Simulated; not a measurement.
Ti$_{2}$NTe$_{2}$:
```
CELL_PARAMETERS angstrom
      3.31321     0.00000     0.00000
     -1.65660     2.86932     0.00000
      0.00000     0.00000    39.00000
ATOMIC_POSITIONS crystal
  Te 0.33333 0.66667 0.42049
  Ti 0.66667 0.33333 0.47382
  N  0.00000 0.00000 0.50000
  Ti 0.33333 0.66667 0.52618
  Te 0.66667 0.33333 0.57951
```
Free-standing layer in the xy plane with vacuum along z and no interaction between images.

Relaxed with PBE.

**Question.** All from DFT-PBE with PAW potentials, unless another level is named. Give the electronic character.

**Answer.** metallic.

**Question.** And the gap with spin–orbit coupling?

**Answer.** none.

**Question.** Next, the work function?

**Answer.** 4.36 eV.

Space group P-3m1 (M2XT2 MXene (fcc sites)-type). The layer was typed in or built on a layer type; whether it exists free-standing was not checked. The cell was relaxed with PBE under the symmetry of its start; whether a distortion lowers the energy is not shown. The workflow began spin-polarised and lost its moments. Spin–orbit coupling is left out wherever it is not named.

Potentials: the later of the program's two PAW sets.
